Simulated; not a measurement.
Cs$_{2}$IBrCl$_{6}$ in space group Fm-3m (No. 225; Cs on 8c, I on 4a, Br on 4b, Cl on 24e) at seven volumes, r²SCAN (plane waves, PAW), atoms relaxed at each in a fixed cubic cell. One row is withheld.

```tsv
V (Å³/atom)	P (GPa)
32.322	1.97
33.387	1.17
34.453	0.52
35.519	0.00
36.584	?
37.650	-0.70
38.715	-0.97
```

Question: Fit the shown pressures and predict the withheld one.

Answer: Third-order Birch–Murnaghan: P = (3/2)B₀(x^(7/2) − x^(5/2))[1 + (3/4)(B′ − 4)(x − 1)] with x = (V₀/V)^(2/3). Least squares on the six rows gives V₀ = 35.540 Å³/atom, B₀ = 15.10 GPa, B′ = 6.81. At V = 36.584, x = 0.9809 and P = -0.40 GPa. The run itself gave -0.40 GPa.

The workflow started from a Materials Project entry (that database holds measured and hypothetical structures alike); the Crystallography Open Database copy checked does not list it. Whether it is the stable phase at ambient conditions was not checked. The cell was relaxed with r²SCAN under the symmetry of its start; its stability against distortions is not shown here. Scalar-relativistic: spin–orbit coupling is off unless named, which matters more the heavier the elements.

Potentials: the later of the program's two PAW sets.
